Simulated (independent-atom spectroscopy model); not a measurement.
**Photoelectron survey of In**

Material: In, density 7.31 g/cm³ (nominal value). Simulated survey. Each area is atoms × Dirac-Hartree-Slater cross section × dipole angular factor (unpolarised light) × TPP-2M mean free path, with flat transmission and tabulated elemental binding energies, so there are no chemical shifts. The TPP-2M gap parameter is set to 0, which shortens the paths if the solid is an insulator. At this photon energy non-dipole terms are ignored and TPP-2M is extrapolated. Listed are full shells bound by more than 14 eV, with kinetic energy above 150 eV and area above 1 % of the strongest (a doublet is listed only if both partners pass the cuts on binding and kinetic energy, and then whole if its stronger partner passes 1 %); Auger lines and the 2s levels of N, O and F are left out, and shallow levels are bands in real solids.

Conditions: photon energy 5414.7 eV, 54.7° between source and analyser.

```
binding energy (eV)  assignment  relative intensity
               16.9    In 4d5/2                 1.6
               17.7    In 4d3/2                 1.2
               73.5       In 4p                 9.6
              122.9       In 4s                 4.4
              443.9    In 3d5/2                12.4
              451.4    In 3d3/2                 8.9
              665.3    In 3p3/2                32.5
              703.2    In 3p1/2                17.9
              827.2       In 3s                19.1
             3730.0    In 2p3/2               100.0
             3938.0    In 2p1/2                50.3
             4238.0       In 2s                29.8
```
